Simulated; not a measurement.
Given:

Mn3Ir:
```yaml
crystal:
  lattice:
    - [3.91837, 0.00000, 0.00000]
    - [0.00000, 3.91837, 0.00000]
    - [0.00000, 0.00000, 3.91837]
  atoms:
    - { symbol: Mn, position: [0.00000, 0.50000, 0.50000] }
    - { symbol: Mn, position: [0.50000, 0.50000, 0.00000] }
    - { symbol: Mn, position: [0.50000, 0.00000, 0.50000] }
    - { symbol: Ir, position: [0.00000, 0.00000, 0.00000] }
```
The run is spin-polarised, in the one order tried: ferromagnetic.

This is the r²SCAN-relaxed structure.

Task: All from DFT-r²SCAN with PAW potentials, unless another level is named. Predict the Bader charges.

Result: Mn +0.55, Ir -1.66 e.

Space group Pm-3m (Cu3Au type). The cell was built by putting these elements on the sites of the structure type. Ordered Mn3Ir is a known phase with this structure, but the real compound is a non-collinear (triangular) antiferromagnet. The cell was relaxed with r²SCAN under the symmetry of its start; its stability against distortions is not shown here. Magnetic state: ferromagnetic, the only order run, not the observed one. The program gave a warning on the electronic state, which may not be the lowest. For itinerant 3d metals, meta-GGAs of the SCAN family and hybrids are commonly reported to give too large moments. Spin–orbit coupling is left out wherever it is not named.

Potentials: the earlier of the program's two PAW sets. The files were generated under PBE; for other functionals the program regenerates the frozen cores, and for LDA and PBEsol the local potential too.
